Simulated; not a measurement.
The relaxed structure here is a generated cell of MgB2: the first start was made by a random draw of sites in a space group, and the end was not matched to a known phase here, so it may be hypothetical. Known forms of MgB2 include space group No. 191.

A relaxed structure of MgB$_{2}$. Level of theory: PBE (plane waves to 420 eV, PAW, scalar-relativistic).

```xyz
6
Lattice="-1.7652 1.7652 5.5418 1.7652 -1.7652 5.5418 1.7652 1.7652 -5.5418" Properties=species:S:1:pos:R:3 pbc="T T T"
B      0.6102     2.3754     0.0000
B      1.1549    -0.6102     5.5418
B      0.6102     1.1549     5.5418
B      1.1549     0.6102     0.0000
Mg     0.0000     1.7652     2.7709
Mg     1.7652     0.0000     2.7709
```

Task: Find the space group and the Wyckoff positions (tolerance 0.01 Å).

Result: Space group I4/mcm (No. 140); a = b = 3.530 Å, c = 11.084 Å, α = β = γ = 90.00°

```
atom  site  symmetry       x       y       z
----  ----  --------  ------  ------  ------
B       8h      m.2m  0.3271  0.1729  0.0000
Mg      4b      -42m  0.0000  0.5000  0.2500
```

Task: Give the shortest distances between elements (the closest pairs, up to four, under 3.6 Å).

Result: B–B 1.73 Å; Mg–Mg 2.50 Å; B–Mg 2.90 Å.

| Property | Result |
|---|---|
| Volume per atom | 11.51 Å³ |
| Band gap | zero (metallic) |
| Density of states at the Fermi level | about 0.25 states/eV/atom (0.05 eV Fermi–Dirac broadening, 18×18×18 k-mesh) |

No spin polarisation in the result.

The run could not lose the symmetry of its start: the end is stationary, and may be a saddle point rather than a minimum.
